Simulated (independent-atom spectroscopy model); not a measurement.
**Nb₃I₈: microprobe k-ratios**

Material: Nb₃I₈, density 5.809 g/cm³ (from a DFT-relaxed cell). Simulated microprobe data: single-scattering Monte Carlo (8000 tracks, Dirac elastic cross sections, Joy-Luo stopping), k-ratios against notional pure-element standards, absorption on the way out, no fluorescence or Coster-Kronig feeding. H to Be give no line.

Beam 10 keV at normal incidence, take-off angle 52.5°.

| line | mass share (%) | k-ratio | k / mass fraction | escaping fraction | mean depth (nm) |
| --- | --- | --- | --- | --- | --- |
| Nb Lα | 21.5 | 0.213 | 0.99 | 0.86 | 150 |
| I Lα | 78.5 | 0.760 | 0.97 | 0.96 | 120 |

Run: 0.39 s of CPU time on 1 thread of Intel(R) Xeon(R) Processor @ 2.60GHz (shared host), peak memory 0.87 GiB. The time includes the standards where they had not yet been cached.
